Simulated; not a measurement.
## Structure search for Cs2Au

All numbers below come from DFT PBE, scalar-relativistic, plane waves, PAW. All cells share a 420 eV cutoff and Γ-centred k meshes spaced at most about 0.3 Å⁻¹ (about 0.25 or finer for metals, 2π included). No spin polarisation.

Energies over the elements count from the elements' standard structures at the same level, with no fitted energy shifts.

These are static total energies at zero pressure. The comparison covers the computed candidates alone. For metals, differences of a few meV/atom aren't resolved. These runs have no spin–orbit coupling, which can matter for Au.

Invented guesses were relaxed alike, and ends that match in structure were merged. ΔE counts from the first row. Coordination counts all near atoms (those within 1.25 times the shortest distance at each site; a plus sign parts nearer from farther groups; a slash parts the counts of unlike sites). The ends were matched against large subsets of the Crystallography Open Database and the Materials Project, so a missing match doesn't prove that a structure is unreported.

| # | reached from | type and space group | atoms | Å³/atom | coordination | ΔE (meV/atom) | gap on mesh (eV) | in databases |
| --- | --- | --- | --- | --- | --- | --- | --- | --- |
| 1 | close-packed layers stacked ABC | cadmium iodide, P-3m1 (No. 164) | 3 | 70.4 | Cs 3, Au 6 | 0 | 0.00 | no match |
| 2 | MoSi2 (C11b) type (I4/mmm) | I4/mmm (No. 139) | 3 | 61.3 | Cs 5+4, Au 8+4 | 6 | 0.00 | no match |
| 3 | Cu2Sb type (P4/nmm) | P4/nmm (No. 129) | 6 | 55.8 | Cs 1+4/4+4, Au 5+4 | 60 | 0.00 | no match |
| 4 | random cell | F-43m (No. 216) | 3 | 54.9 | Cs 8/4+6, Au 4+6 | 265 | 0.00 | no match |
| 5 | HfB2 type (P6/mmm) | P6/mmm (No. 191) | 3 | 50.4 | Cs 3+8, Au 14 | 286 | 0.00 | no match |

The lowest: Space group P-3m1 (No. 164), trigonal, a = 5.262 Å, c = 8.811 Å. Cs is surrounded by 3 Au at 3.63 Å and 9 Cs at 5.01–5.26 Å; around Au lie 6 Cs at 3.63 Å. Its energy over the elements is −0.23 eV/atom. It lies below the elements, which doesn't yet make it stable against other compounds or structures. An observed structure of this formula, if there is one, may be missing.

```cif
data_structure
_symmetry_space_group_name_H-M 'P 1'
_symmetry_Int_Tables_number 1
_cell_length_a 5.2622
_cell_length_b 5.2622
_cell_length_c 8.8110
_cell_angle_alpha 90.000
_cell_angle_beta 90.000
_cell_angle_gamma 120.000
_cell_volume 211.30
loop_
_atom_site_label
_atom_site_type_symbol
_atom_site_fract_x
_atom_site_fract_y
_atom_site_fract_z
_atom_site_occupancy
Cs1 Cs 0.33333 0.66667 0.22606 1
Cs2 Cs 0.66667 0.33333 0.77394 1
Au1 Au 0.00000 0.00000 0.00000 1
```

The second: Space group I4/mmm (No. 139), tetragonal, a = 4.535 Å, c = 17.898 Å. Cs has 4 Au at 3.80 Å, 1 Cs at 4.09 Å and 4 Cs at 4.53 Å; Au is surrounded by 8 Cs at 3.80 Å and 4 Au at 4.53 Å. Counting all near atoms, the first has Cs 3, Au 6 and the second has Cs 5+4, Au 8+4. Shaken at random and relaxed again, row 1 came back. Cells without such a test can be saddle points. Some candidate types were left out of the draw beforehand, so a known form may be missing.
